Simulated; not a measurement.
GaGeTe:
Space group R-3m, hexagonal axes (No. 166); a = 4.053 Å, b = 4.053 Å, c = 35.219 Å, α = 90.00°, β = 90.00°, γ = 120.00°

```json
[
 {"atom": "Ga", "site": "6c", "symmetry": "3m", "x": "0.0000", "y": "0.0000", "z": "0.2532"},
 {"atom": "Ge", "site": "6c", "symmetry": "3m", "x": "0.0000", "y": "0.0000", "z": "0.3220"},
 {"atom": "Te", "site": "6c", "symmetry": "3m", "x": "0.0000", "y": "0.0000", "z": "0.1159"}
]
```
(The calculation used a cell of 6 atoms; values per cell refer to that cell.)

Relaxed at zero pressure with r²SCAN+D4 (plane waves, PAW).

Question: The volume is raised by 6 % and shape and atoms relax at that volume. What pressure results, and how do the axes share the change?

Answer: -0.9 GPa; a 0.6 %, b 0.6 %, c 4.7 %; the energy rises by 6 meV/atom.

Question: The gap sampled on the k-mesh is 0.55 eV before. And after?

Answer: 0.68 eV.

Question: Give the new structure.

Answer: 
Space group R-3m, hexagonal axes (No. 166); a = b = 4.078 Å, c = 36.870 Å, α = β = 90.00°, γ = 120.00°

```tsv
atom	site	symmetry	x	y	z
Ga	6c	3m	0.0000	0.0000	0.2564
Ge	6c	3m	0.0000	0.0000	0.3225
Te	6c	3m	0.0000	0.0000	0.1109
```

The phase is kept; no other phase was compared at this pressure.

The workflow started from a Materials Project entry (that database holds measured and hypothetical structures alike); the Crystallography Open Database copy checked does not list it. Its standing as an ambient phase is unchecked. Symmetry was held in the r²SCAN+D4 relaxation; its stability against distortions is not shown here. Spin–orbit coupling is left out wherever it is not named.

Potentials: the later of the program's two PAW sets.
